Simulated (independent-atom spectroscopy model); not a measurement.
## X-ray reflectivity of CuO / Ta / TiSi₂ / Si

Calculated: specular X-ray reflectivity by Parratt recursion with Névot-Croce roughness and Henke factors; no beam divergence or background; θ is the grazing angle of incidence, not 2θ. Photon energy 17479.3 eV; layers from the top.

| layer | density (g/cm³) | thickness (nm) | roughness of its top (nm) |
| --- | --- | --- | --- |
| CuO | 5.88 | 37.5 | 0.29 |
| Ta | 14.89 | 2.94 | 0.75 |
| TiSi₂ | 3.6 | 13 | 0.66 |
| Si | 2.33 | substrate | 0.82 |

```
θ (°)  log₁₀ R
 0.06    -0.01
 0.07    -0.02
 0.08    -0.02
 0.09    -0.02
  0.1    -0.02
 0.11    -0.03
 0.12    -0.04
 0.13    -0.04
 0.14    -0.06
 0.15    -0.09
 0.16    -0.34
 0.17    -0.43
 0.18    -0.78
 0.19    -1.04
  0.2    -0.58
 0.21    -1.01
 0.22    -1.44
 0.23    -0.82
 0.24    -0.92
 0.25    -1.61
 0.26    -1.53
 0.27    -1.12
 0.28    -1.18
 0.29    -1.67
  0.3    -1.97
 0.31    -1.43
 0.32    -1.33
 0.33    -1.59
 0.34    -2.17
 0.35    -1.84
 0.36    -1.58
 0.37    -1.68
 0.38    -2.16
 0.39    -2.59
  0.4    -2.07
 0.41    -1.91
 0.42    -2.07
 0.43    -2.63
 0.44    -2.83
 0.45    -2.28
 0.46    -2.15
 0.47    -2.39
 0.48    -3.11
 0.49    -3.02
  0.5    -2.53
 0.51    -2.50
 0.52    -2.84
 0.53    -3.98
 0.54    -3.42
 0.55    -2.90
 0.56    -2.86
 0.57    -3.18
 0.58    -4.48
 0.59    -3.70
  0.6    -3.16
 0.61    -3.15
 0.62    -3.56
 0.63    -4.74
 0.64    -3.76
 0.65    -3.45
```

The reflectivity stays below one half from 0.16° on. Away from its ends the grid shows 11 minima deeper than 0.02 in log₁₀ R, and log₁₀ R is -3.4 at 0.65°. Above the critical angle this step would barely resolve the fastest fringes.
